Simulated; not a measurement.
The cell whose phonons are given is a generated cell of Au: the first start was made by placing the elements on the sites of a structure type, and the end was not matched to a known phase here, so it may be hypothetical. Known forms of Au include space group No. 225.

Phonons of a relaxed structure of Au by density-functional perturbation theory (low response-accuracy setting, no LO–TO term) at Γ and zone-boundary points with q components 0 or ½ of the primitive reciprocal vectors. Level of theory: PBE (plane waves to 420 eV, PAW, scalar-relativistic). Γ-centred k-mesh 20×20×20, Fermi–Dirac smearing 0.05 eV. The values are rounded to 5 cm⁻¹; in metals and narrow-gap cells they move by 10 % and more with mesh and smearing.

```xyz
1
Lattice="-1.7511 1.7511 1.4761 1.7511 -1.7511 1.4761 1.7511 1.7511 -1.4761" Properties=species:S:1:pos:R:3 pbc="T T T"
Au     0.0000     0.0000     1.4761
```

Space group I4/mmm (No. 139), AFLOW prototype A_tI2_139_a (A_a).

| q | wavenumbers (cm⁻¹; i marks imaginary) |
|---|---|
| Γ | 0 (×3) |
| N (½, 0, 0) | 45, 80, 140 |
| X (½, ½, 0) | 10, 65, 135 |
| M (½, ½, ½) | 95, 125 (×2) |

Question: What do these wavenumbers say about the structure?

Answer: No instability shows at these points (nothing beyond 15i cm⁻¹, the threshold used here). Other wavevectors were not sampled, so this does not prove stability.

No spin polarisation in the result.
